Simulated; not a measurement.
NiI2:
```cif
data_I4Ni2
_chemical_formula_sum 'Ni2 I4'
_space_group_name_H-M_alt 'P 1'
_space_group_IT_number 1
_cell_length_a 13.48410
_cell_length_b 13.48410
_cell_length_c 13.48410
_cell_angle_alpha 16.800
_cell_angle_beta 16.800
_cell_angle_gamma 16.800
loop_
_space_group_symop_operation_xyz
  'x, y, z'
loop_
_atom_site_label
_atom_site_type_symbol
_atom_site_fract_x
_atom_site_fract_y
_atom_site_fract_z
_atom_site_occupancy
Ni1 Ni 0.00000 0.00000 0.00000 1
I1 I 0.87173 0.87173 0.87173 1
I2 I 0.62827 0.62827 0.62827 1
Ni2 Ni 0.50000 0.50000 0.50000 1
I3 I 0.37173 0.37173 0.37173 1
I4 I 0.12827 0.12827 0.12827 1
```
The run is spin-polarised; directions of the spins, atom by atom: ↑ ↓ ↑ ↓ ↑ ↓.

Relaxed with r²SCAN+D4.

Task: Tabulate the valence density and the electron localisation function along the shortest Ni–I contact (2.74 Å), r²SCAN+D4 in a plane-wave PAW code.

Result: 

```tsv
distance from Ni (Å)	density (e/Å³)	ELF
0.27	31.43	0.92
0.41	13.71	0.68
0.55	4.94	0.34
0.69	1.72	0.16
0.82	0.69	0.10
0.96	0.38	0.09
1.10	0.30	0.15
1.23	0.31	0.38
1.37	0.36	0.64
1.51	0.46	0.76
1.65	0.60	0.74
1.78	0.77	0.66
1.92	1.09	0.54
2.06	2.68	0.39
2.19	6.04	0.27
2.33	9.75	0.22
2.47	12.47	0.27
```

The density is the valence pseudo-density with augmentation charge, so density and ELF within about 1 Å of a nucleus are not all-electron values.

Space group R-3m. The workflow started from a Materials Project entry (that database holds measured and hypothetical structures alike); the Crystallography Open Database files this formula in space group No. 166, but the cells were not matched. Its standing as an ambient phase is unchecked. The cell was relaxed with r²SCAN+D4 under the symmetry of its start, as lowered by the spin order; whether a distortion lowers the energy is not shown. Magnetic state: antiferromagnetic, chosen from 4 collinear starts compared on coarse meshes (ties went to the first, and starts can fall back to one state), not a proven ground state. Other orbital occupations within this spin state were not tried. No Hubbard U is applied. Scalar-relativistic: spin–orbit coupling is off unless named, which matters more the heavier the elements.

Potentials: the earlier of the program's two PAW sets. The files were generated under PBE; for other functionals the program regenerates the frozen cores, and for LDA and PBEsol the local potential too.
